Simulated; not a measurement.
HfSiO4 in space group I4_1/amd (No. 141; O on 16h, Si on 4b, Hf on 4a) under volume change, DFT-r²SCAN with PAW potentials, shape and atoms relaxed at each volume.

| V (Å³/atom) | E − E(relaxed) (meV/atom) | P (GPa) | gap on the k-mesh (eV) |
|---|---|---|---|
| 9.809 | 76.5 | 27.58 | 6.54 |
| 10.132 | 32.0 | 16.82 | 6.36 |
| 10.456 | 7.5 | 7.70 | 6.19 |
| 10.779 | 0.0 | 0.00 | 6.01 |
| 11.102 | 6.7 | -6.44 | 5.84 |
| 11.426 | 25.3 | -11.77 | 5.67 |
| 11.749 | 53.5 | -16.06 | 5.51 |

**Question.** What does a third-order Birch–Murnaghan fit give for V₀, B₀ and B′?

**Answer.** V₀ = 10.78 Å³/atom, B₀ = 232 GPa, B′ = 4.9.

**Question.** How does the gap respond to pressure near equilibrium?

**Answer.** dE_g/d ln V ≈ -5.7 eV, so dE_g/dP = −(dE_g/d ln V)/B₀ ≈ 25 meV/GPa (for the gap sampled on this mesh).

The cell was relaxed with r²SCAN under the symmetry of its start. No spin polarisation was allowed. Spin–orbit coupling is left out wherever it is not named.

Potentials: the later of the program's two PAW sets.
